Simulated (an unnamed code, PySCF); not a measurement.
A molecule has these computed properties:

```
Property                                                                                                                                                                                             Result
-------------------------------------------------------------------------------------------------------------------------------------------------------------------------------------------  --------------
atomisation energy (CCSD(T)/CBS(def2-TZVPP,def2-QZVPP) + [CCSDT(Q) - CCSD(T)]/def2-QZVPP + [CCSDTQ - CCSDT(Q)]/def2-SVP, the unnamed code; electronic, to ground-state atoms. No spin-orbit coupling)  124.9 kcal/mol
dipole moment (r2SCAN/def2-TZVPD, PySCF; gas phase, geometry B3LYP-D3(BJ)/def2-TZVPD)                                                                                                                0.29 D
mean static polarisability (PBE/def2-TZVPD, PySCF; gas phase, geometry PBE-D3(BJ)/def2-TZVPD)                                                                                                    48.6 bohr³
dipole moment (PBE/def2-TZVPD, PySCF; gas phase, geometry PBE-D3(BJ)/def2-TZVPD)                                                                                                                     0.39 D
atomisation energy De (CCSD(T)/CBS(def2-TZVPPD,def2-QZVPPD), the unnamed code; geometry B3LYP-D3(BJ)/def2-TZVP (unnamed code). Frozen core, no spin-orbit coupling)                                          124.5 kcal/mol
mean static polarisability (r2SCAN/def2-TZVPD, PySCF; gas phase, geometry B3LYP-D3(BJ)/def2-TZVPD)                                                                                               46.9 bohr³
dipole moment (M06-2X/def2-TZVPD, PySCF; gas phase, geometry B3LYP-D3(BJ)/def2-TZVPD)                                                                                                                0.31 D
mean static polarisability (M06-2X/def2-TZVPD, PySCF; gas phase, geometry B3LYP-D3(BJ)/def2-TZVPD)                                                                                               46.4 bohr³
mean static polarisability (PBE/def2-TZVPD, PySCF; gas phase, geometry B3LYP-D3(BJ)/def2-TZVPD)                                                                                                  48.4 bohr³
```

Question: To which candidate do these values belong?
A. H2ClSb (SMILES [Cl][SbH2])
B. H3Sb (SMILES [SbH3])
C. Sb2 (SMILES [Sb]#[Sb])
D. H2Sb (SMILES [SbH2], multiplicity 2)

Answer: D, H2Sb (SMILES [SbH2], multiplicity 2). The others differ: H2ClSb (SMILES [Cl][SbH2]) has dipole moment 2.35 D (r2SCAN/def2-TZVPD, PySCF; gas phase, geometry PBE0-D3(BJ)/def2-TZVP) and mean static polarisability 58.2 bohr³ (r2SCAN/def2-TZVPD, PySCF; gas phase, geometry PBE0-D3(BJ)/def2-TZVP); H3Sb (SMILES [SbH3]) has atomisation energy De 194.8 kcal/mol (CCSD(T)/CBS(def2-TZVPPD,def2-QZVPPD), the unnamed code) and atomisation energy 195.2 kcal/mol (CCSD(T)/CBS(def2-TZVPP,def2-QZVPP) + [CCSDT(Q) - CCSD(T)]/def2-QZVPP + [CCSDTQ - CCSDT(Q)]/def2-SVP, the unnamed code); Sb2 (SMILES [Sb]#[Sb]) has dipole moment 0.00 D (r2SCAN/def2-TZVPD, PySCF; gas phase, geometry B3LYP-D3(BJ)/def2-TZVP) and mean static polarisability 94.3 bohr³ (r2SCAN/def2-TZVPD, PySCF; gas phase, geometry B3LYP-D3(BJ)/def2-TZVP).
